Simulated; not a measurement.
Input file for the program:

Input:
```yaml
crystal:
  lattice:
    - [2.8165267393, 0.0, 0.0]
    - [-1.4082633696, 2.4391837066, 0.0]
    - [0.0, 0.0, 4.6625306101]
  atoms:
    - { symbol: Ag, position: [0.3333333333, 0.6666666667, 0.25] }
    - { symbol: Ag, position: [0.6666666667, 0.3333333333, 0.75] }
kpoints:
  mp_grid: { grid: [17, 17, 9] }
basis: { xc_grid: 2 }
hamiltonian:
  xc: lda
  pseudopotentials: { kind: paw }
scf:
  occupations: { method: gaussian, width: 0.1 }
relax:
  f_tol: 0.002
  max_steps: 60
  cell: { stress_tol: 0.015 }
output: { eigenvalues: true }
```

Output (shortened):

```
Pseudopotential: Ag, paw, valence charge 19
Functional definition: SPW92
Crystal: 2 atoms, lattice volume = 32.032 Å³
Basis set: ecut = 420 eV, 627 PW (Γ), exchange–correlation on 40×40×64 points (8 copies of the dense FFT grid, shifted against one another)
Bands: 23, of which v1, the nominal top of the filled ones, is band 19 counted from 1 (18 counted from 0)
Symmetry: 24 space group operations
Space group: P63/mmc (ITA 194), of the structure as read, at distance tolerance 3.2e-5 Å
k-points: 165 of 2601
SCF iter   1: F=—  HF=-14916.310605 eV  |F-HF|=—  |Δ(HF+E_count)|=         —  Δρ=1.44e-2  dr2=5.48e-2  ethr=1.77e-3  ⟨swp⟩=4.4  Hψ=13857  notcnv=0
preconditioner: auto → Kerker (q_TF=auto, 2.807 Å⁻¹)
SCF iter   2: F=—  HF=-14916.295450 eV  |F-HF|=—  |Δ(HF+E_count)|=   1.52e-2  Δρ=4.56e-3  dr2=3.97e-3  ethr=1.44e-4  ⟨swp⟩=2.6  Hψ=7060  notcnv=0
SCF iter   3: F=—  HF=-14916.294212 eV  |F-HF|=—  |Δ(HF+E_count)|=   1.24e-3  Δρ=1.74e-3  dr2=3.14e-4  ethr=1.05e-5  ⟨swp⟩=2.1  Hψ=4817  notcnv=0
SCF iter   4: F=—  HF=-14916.294145 eV  |F-HF|=—  |Δ(HF+E_count)|=   6.74e-5  Δρ=1.56e-4  dr2=3.63e-6  ethr=8.25e-7  ⟨swp⟩=2.9  Hψ=7388  notcnv=0
SCF iter   5: F=—  HF=-14916.294142 eV  |F-HF|=—  |Δ(HF+E_count)|=   2.90e-6  Δρ=2.14e-5  dr2=1.38e-7  ethr=9.56e-9  ⟨swp⟩=2.3  Hψ=6179  notcnv=0
SCF iter   6: F=-14916.294142 eV  HF=-14916.294142 eV  |F-HF|=1.34e-9  |Δ(HF+E_count)|=   2.19e-8  Δρ=3.83e-6  dr2=3.58e-9  ethr=2.63e-10  ⟨swp⟩=4.3  Hψ=11588  notcnv=0
SCF 1 converged in 6 iterations: F = -14916.294142 eV  dr2 = 3.58e-9
relax step   1: F+E_penalty+E_count = -14916.29414198 eV  Δ(F+E_penalty+E_count) = +0.000e0 eV  max|allowed force component| = 1.388e-17 eV/Å  Δτ_max = 0.0000 Å  P = +0.082 GPa  Ω = 32.032 Å³  (6 SCF iters, dr2 threshold 1.00e-7 eV, accepted)
Crystal: 2 atoms, lattice volume = 32.071 Å³
iter 1 solved again at ethr=5.34e-8 eV; its pass at ethr=3.10e-3 eV (dr2=2.03e-5 eV) is discarded
SCF iter   1: F=—  HF=-14916.294228 eV  |F-HF|=—  |Δ(HF+E_count)|=         —  Δρ=1.78e-4  dr2=8.04e-6  ethr=5.34e-8  ⟨swp⟩=2.3  Hψ=17802  notcnv=0
preconditioner: auto → Kerker (q_TF=auto, 2.807 Å⁻¹)
SCF iter   2: F=—  HF=-14916.294226 eV  |F-HF|=—  |Δ(HF+E_count)|=   1.89e-6  Δρ=9.13e-5  dr2=1.62e-6  ethr=2.11e-8  ⟨swp⟩=2.7  Hψ=5525  notcnv=0
SCF iter   3: F=-14916.294226 eV  HF=-14916.294226 eV  |F-HF|=4.07e-8  |Δ(HF+E_count)|=   3.46e-7  Δρ=2.91e-5  dr2=1.80e-7  ethr=5.26e-10  ⟨swp⟩=3.0  Hψ=13242  notcnv=0
SCF 2 converged in 3 iterations: F = -14916.294226 eV  dr2 = 1.80e-7
relax step   2: F+E_penalty+E_count = -14916.29422559 eV  Δ(F+E_penalty+E_count) = -8.361e-5 eV  max|allowed force component| = 3.469e-17 eV/Å  Δτ_max = 0.0000 Å  P = -0.076 GPa  Ω = 32.071 Å³  energy of the carried Pulay correction = -5.333e-6 eV  (3 SCF …
Crystal: 2 atoms, lattice volume = 32.048 Å³
iter 1 solved again at ethr=2.65e-9 eV; its pass at ethr=3.10e-3 eV (dr2=1.01e-6 eV) is discarded
SCF iter   1: F=—  HF=-14916.294233 eV  |F-HF|=—  |Δ(HF+E_count)|=         —  Δρ=7.17e-5  dr2=1.56e-6  ethr=2.65e-9  ⟨swp⟩=2.0  Hψ=17729  notcnv=0
preconditioner: auto → Kerker (q_TF=auto, 2.807 Å⁻¹)
SCF iter   2: F=—  HF=-14916.294233 eV  |F-HF|=—  |Δ(HF+E_count)|=   3.82e-7  Δρ=2.83e-5  dr2=2.08e-7  ethr=2.65e-9  ⟨swp⟩=2.0  Hψ=5418  notcnv=0
SCF iter   3: F=—  HF=-14916.294233 eV  |F-HF|=—  |Δ(HF+E_count)|=   5.43e-8  Δρ=1.12e-5  dr2=2.62e-8  ethr=5.47e-10  ⟨swp⟩=2.1  Hψ=4915  notcnv=0
SCF iter   4: F=-14916.294233 eV  HF=-14916.294233 eV  |F-HF|=5.13e-10  |Δ(HF+E_count)|=   3.98e-9  Δρ=2.00e-6  dr2=1.10e-9  ethr=4.11e-11  ⟨swp⟩=4.0  Hψ=11772  notcnv=0
SCF 3 converged in 4 iterations: F = -14916.294233 eV  dr2 = 1.10e-9
relax step   3: F+E_penalty+E_count = -14916.29423250 eV  Δ(F+E_penalty+E_count) = -6.909e-6 eV  max|allowed force component| = 2.313e-17 eV/Å  Δτ_max = 0.0000 Å  P = +0.024 GPa  Ω = 32.048 Å³  energy of the carried Pulay correction = -2.141e-6 eV  (4 SCF …
Crystal: 2 atoms, lattice volume = 32.054 Å³
iter 1 solved again at ethr=2.81e-10 eV; its pass at ethr=3.10e-3 eV (dr2=1.07e-7 eV) is discarded
SCF iter   1: F=—  HF=-14916.294232 eV  |F-HF|=—  |Δ(HF+E_count)|=         —  Δρ=1.96e-5  dr2=1.27e-7  ethr=2.81e-10  ⟨swp⟩=2.0  Hψ=17723  notcnv=0
preconditioner: auto → Kerker (q_TF=auto, 2.807 Å⁻¹)
SCF iter   2: F=—  HF=-14916.294232 eV  |F-HF|=—  |Δ(HF+E_count)|=   3.38e-8  Δρ=8.17e-6  dr2=1.73e-8  ethr=2.81e-10  ⟨swp⟩=2.2  Hψ=5497  notcnv=0
SCF iter   3: F=-14916.294232 eV  HF=-14916.294232 eV  |F-HF|=7.13e-10  |Δ(HF+E_count)|=   5.48e-9  Δρ=3.10e-6  dr2=1.99e-9  ethr=5.86e-12  ⟨swp⟩=2.8  Hψ=13040  notcnv=0
SCF 4 converged in 3 iterations: F = -14916.294232 eV  dr2 = 1.99e-9
relax step   4: F+E_penalty+E_count = -14916.29423226 eV  Δ(F+E_penalty+E_count) = +2.385e-7 eV  max|allowed force component| = 2.082e-17 eV/Å  Δτ_max = 0.0000 Å  P =  0.000 GPa  Ω = 32.054 Å³  energy of the carried Pulay correction = -2.911e-6 eV  (3 SCF …
Crystal: 2 atoms, lattice volume = 32.054 Å³
iter 1 solved again at ethr=4.17e-10 eV; its pass at ethr=3.10e-3 eV (dr2=1.58e-7 eV) is discarded
SCF iter   1: F=—  HF=-14916.294235 eV  |F-HF|=—  |Δ(HF+E_count)|=         —  Δρ=7.40e-6  dr2=2.81e-9  ethr=4.17e-10  ⟨swp⟩=4.0  Hψ=27275  notcnv=0
preconditioner: auto → Kerker (q_TF=auto, 2.807 Å⁻¹)
SCF iter   2: F=—  HF=-14916.294235 eV  |F-HF|=—  |Δ(HF+E_count)|=   3.66e-9  Δρ=3.97e-6  dr2=9.78e-10  ethr=7.39e-12  ⟨swp⟩=1.0  Hψ=3808  notcnv=0
SCF iter   3: F=—  HF=-14916.294235 eV  |F-HF|=—  |Δ(HF+E_count)|=   1.36e-9  Δρ=3.48e-7  dr2=1.29e-11  ethr=2.57e-12  ⟨swp⟩=2.3  Hψ=6763  notcnv=0
SCF iter   4: F=—  HF=-14916.294235 eV  |F-HF|=—  |Δ(HF+E_count)|=  1.09e-11  Δρ=1.34e-7  dr2=3.36e-12  ethr=1.00e-12  ⟨swp⟩=5.1  Hψ=14144  notcnv=0
SCF iter   5: F=-14916.294235 eV  HF=-14916.294235 eV  |F-HF|=3.64e-12  |Δ(HF+E_count)|=    0.00e0  Δρ=2.80e-8  dr2=2.01e-13  ethr=1.00e-12  ⟨swp⟩=4.0  Hψ=12495  notcnv=0
SCF 5 converged in 5 iterations: F = -14916.294235 eV  dr2 = 2.01e-13
relax step   5: F+E_penalty+E_count = -14916.29423531 eV  Δ(F+E_penalty+E_count) = -3.044e-6 eV  max|allowed force component| = 1.503e-17 eV/Å  Δτ_max = 0.0000 Å  P =  0.000 GPa  Ω = 32.054 Å³  stress off target by 6.46e-4 GPa  SCF on the basis re-selected at …
basis re-selected at this cell: Δ(F+E_penalty+E_count) = -3.044e-6 eV, ΔP =  0.000 GPa vs the last step
the relaxation is at rest under the 24 symmetry operations that the run kept from its start: a minimum is not shown …
SCF converged after 5 iterations
Stability not checked: this state was not tested for a lower state beside it, because too few of the mixer's solves of this state at the end of the SCF gave a …
Free energy (F): -14916.294235 eV
Harris-Foulkes:  -14916.294235 eV  (|F-HF|=3.64e-12)
Internal energy: -14916.291477 eV  (E = F + TS)
E sigma→0 (E₀):  -14916.292856 eV
Entropy (-TS):   -0.002758 eV (-1.379 meV/atom)
Fermi energy:    18.447871 eV
--- Per-component energies (eV) ---
  E_band       = -432.204823
  E_kinetic    = 1056.704541
  E_local      = -4202.145989  (includes V_loc(G=0)·N_el)
  E_nonlocal   = 172.372766
  E_hartree    = 1918.659749
  E_xc         = -368.653265
  E_vxc        = -470.900219  (∫ρ·V_xc dr)
  E_paw        = -7540.095745  (= ΣΔE_a)
  E_vpaw       = -825.555915  (= ΣTr[D̂ρ^β])
  E_aug_tail   = 0.000489  (compensation charges beyond the density's cutoff)
  E_ewald      = -5954.583637
  E_core_change = 1.449615  (= ΣΔE_core)
  E_smearing   = -0.002758  (= −TS)
  E_closure    = 0.000000  (closes the sum)
  Σ components = -14916.294235   (vs F -14916.294235, Δ=0.00e0)
  [band-id]    e_kinetic+e_local+e_nonlocal+2·e_hartree+e_vxc+e_vpaw+e_augmentation_tail = -432.204830   (vs E_band -432.204823, Δ=-7.05e-6)
--- Forces (eV/Å), atoms counted from 1 ---
  atom   1  Ag     0.00000000     0.00000000     0.00000000
  atom   2  Ag     0.00000000     0.00000000     0.00000000
  max |Σ_I F_I| component: 9.25e-18 eV/Å
--- Stress (GPa, compression-positive) ---
       -0.000125       0.000000       0.000000
        0.000000      -0.000125       0.000000
        0.000000       0.000000      -0.000646
  P = ⅓ Tr σ = -0.0003 GPa (-0.003 kbar)
--- Band table (eV; the first three rows and the last of 165) ---
  k-point 0: bands = ["-73.5081", "-73.4866", "-37.1394", "-36.9705", "-36.9705", "-36.9419", "-36.9419", "-36.9386", "10.0714", "11.5817", "13.3289", "13.5042", "13.5042", "13.7598", "13.7598", "14.2488", "14.2488", "15.3313", "15.3313", "17.6571", …
  k-point 1: bands = ["-73.5075", "-73.4872", "-37.1334", "-36.9697", "-36.9697", "-36.9447", "-36.9428", "-36.9428", "10.1705", "11.6006", "13.3087", "13.4807", "13.4807", "13.7337", "13.7337", "14.3143", "14.3143", "15.3197", "15.3197", "17.0707", …
  k-point 2: bands = ["-73.5056", "-73.4891", "-37.1161", "-36.9672", "-36.9672", "-36.9623", "-36.9453", "-36.9453", "10.4568", "11.6468", "13.2627", "13.4389", "13.4389", "13.6648", "13.6648", "14.4768", "14.4768", "15.2787", "15.2787", "15.9229", …
  k-point 164: bands = ["-73.4786", "-73.4784", "-37.1127", "-37.1110", "-37.0771", "-37.0681", "-36.9848", "-36.9829", "12.4530", "12.5072", "12.8883", "12.9988", "13.5277", "13.5894", "14.2033", "14.3088", "15.3593", "15.4018", "22.2985", "22.3764", …
--- Relaxed structure (4 steps of the walk, 4 accepted, 1 SCFs on fresh bases) ---
  F+E_penalty+E_count = -14916.29423531 eV   max|allowed force component| = 1.503e-17 eV/Å   (the final SCF, on the basis selected at the relaxed cell)
  cell:  # Å, volume = 32.0537 Å³
    - [2.8143713890108795, -2.8845447939779234e-11, 0.0]
    - [-1.407185694480459, 2.437317118581941, 0.0]
    - [0.0, 0.0, 4.672883233326126]
  atoms:
    - { symbol: Ag, position: [0.3333333333333334, 0.6666666666666669, 0.25000000000000006] }
    - { symbol: Ag, position: [0.6666666666666667, 0.33333333333333337, 0.7500000000000001] }
```

Cost: around 17 core-seconds (rough) on shared cores.

Space group P6_3/mmc (hcp (Mg type)). The workflow started from a Materials Project entry (that database holds measured and hypothetical structures alike); the Crystallography Open Database files this formula in space group No. 194, but the cells were not matched. It is not the phase usual at ambient conditions (space group No. 225). The cell was relaxed with LDA under the symmetry of its start; its stability against distortions is not shown here. No spin polarisation was allowed. Spin–orbit coupling is left out wherever it is not named.

Potentials: the later of the program's two PAW sets.

The program is a plane-wave DFT code.
